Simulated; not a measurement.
Fields on a plane of Hf2Si (space group I4/mcm)

```yaml
crystal:
  lattice:
    - [-3.22397, 3.22397, 2.55238]
    - [3.22397, -3.22397, 2.55238]
    - [3.22397, 3.22397, -2.55238]
  atoms:
    - { symbol: Hf, position: [0.34336, 0.15664, 0.50000] }
    - { symbol: Hf, position: [0.65664, 0.84336, 0.50000] }
    - { symbol: Hf, position: [0.15664, 0.65664, 0.81327] }
    - { symbol: Hf, position: [0.84336, 0.34336, 0.18673] }
    - { symbol: Si, position: [0.25000, 0.25000, 0.00000] }
    - { symbol: Si, position: [0.75000, 0.75000, 0.00000] }
```

The slice is a (100) plane (indices of the conventional cell) through the point (0.343, 0.157, 0.500) (fractional), spanned by u = [110] and v = [101] in vectors of this cell: u (5.10 Å) and v (6.45 Å, at 90° to u). It covers one period; positions are fractions (u, v).

Atoms on it: Hf at (0.00, 0.00); Hf at (0.50, 0.31).

Method: LDA (plane waves to 420 eV, PAW, scalar-relativistic). k mesh 12×12×12. Near the nuclei the fields are pseudised (PAW); where an atom keeps semicore shells as valence, they peak there. Hf2Si is run without spin polarisation. Hf2Si was relaxed with its symmetry unable to fall. Spin-orbit coupling is left out, though Hf is heavy. This structure of Hf2Si comes from the Materials Project and wasn't matched to a measured cell, so whether it has been observed is unchecked.

```
|@%+:         :+%|
|*+-.         .-+|
|-:.           .:|
|        .       |
|   ....   ....  |
|  .....   ..... |
|  .....   ..... |
|  ....     .... |
|   ...     ...  |
|.       .       |
|      .-=-.     |
|     .=*#*=.    |
|     :*%@%*:    |
|     -*@@@*-    |
|     :+#%#+:    |
|     .:=+=:.    |
|-:.    .:.    .:|
|*+-.         .-+|
|@%+:         :+%|
|@@*-         -*@|
```
Scale: ten equal steps from -0.78 (start of ' ') to 1.55 (end of '@'), in the order ' .:-=+*#%@'. Values: log₁₀ of the valence density in e/Å³. The map has 16 points along u (one character each, u = 0 at the left) and 20 along v (v = 0 in the bottom row). The scale is logarithmic, as a density can span decades between atoms and voids.

```
|xxx04888788840xx|
|xxx05775457750xx|
|x004675212576400|
|3356664101466653|
|7765443222344567|
|8753123444321357|
|6541014666410145|
|3332236787632233|
|1234566766665432|
|0146764101467641|
|2357630xxx036753|
|567750xxxxx05776|
|88983xxxxxxx3898|
|99983xxxxxxx3899|
|899850xxxxx05899|
|346861xxxxx16864|
|x005762000267500|
|xxx06876567860xx|
|xxx04899999840xx|
|xxxx389999983xxx|
```
Scale: ten equal steps from 2.00 (start of '0') to 10.96 (end of '9'), in the order '0123456789'. Values: electrostatic potential energy of an electron, from the cell's mean, in eV. The map has 16 points along u (one character each, u = 0 at the left) and 20 along v (v = 0 in the bottom row). Points within 1 Å of a nucleus are blanked (x), as the pseudised field means little there. Values under 2 eV are set to 2. The zero, the cell's mean, hangs on the PAW cores.
